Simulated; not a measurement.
Ga₂O₃:
```cif
data_Ga2O3
_chemical_formula_sum 'Ga2 O3'
_space_group_name_H-M_alt 'P 1'
_space_group_IT_number 1
_cell_length_a 2.99335
_cell_length_b 2.99335
_cell_length_c 6.96967
_cell_angle_alpha 90.000
_cell_angle_beta 90.000
_cell_angle_gamma 120.000
loop_
_space_group_symop_operation_xyz
  'x, y, z'
loop_
_atom_site_label
_atom_site_type_symbol
_atom_site_fract_x
_atom_site_fract_y
_atom_site_fract_z
_atom_site_occupancy
Ga1 Ga 0.33333 0.66667 0.20015 1
Ga2 Ga 0.66667 0.33333 0.79985 1
O1 O 0.00000 0.00000 0.00000 1
O2 O 0.33333 0.66667 0.69502 1
O3 O 0.66667 0.33333 0.30498 1
```

Relaxed with PBEsol.

### Question
Decompose the optical modes at the zone centre into irreducible representations, and say which are infrared and Raman allowed.

### Answer
Point group -3m: Γ_opt = 2A1g + 2A2u + 2Eg + 2Eu. Infrared: A2u, Eu. Raman: A1g, Eg.

### Question
Assign frequencies (DFPT, the unnamed program at the PBEsol level (PAW); without the LO–TO term).

### Answer
Eu 86i, Eg 72, A1g 205, A2u 396, A1g 532, A2u 532, Eu 537, Eg 540 cm⁻¹.

Space group P-3m1 (La2O3 or Ni2Al3 type). The cell is a constructed one: a structure type filled with these elements; neither database checked (COD, Materials Project) lists it. It is not the phase usual at ambient conditions (space group No. 12, 167). The cell was relaxed with PBEsol under the symmetry of its start. At this level the phase is dynamically unstable (imaginary phonons).

Potentials: the earlier of the program's two PAW sets. The files were generated under PBE; for other functionals the program regenerates the frozen cores, and for LDA and PBEsol the local potential too.
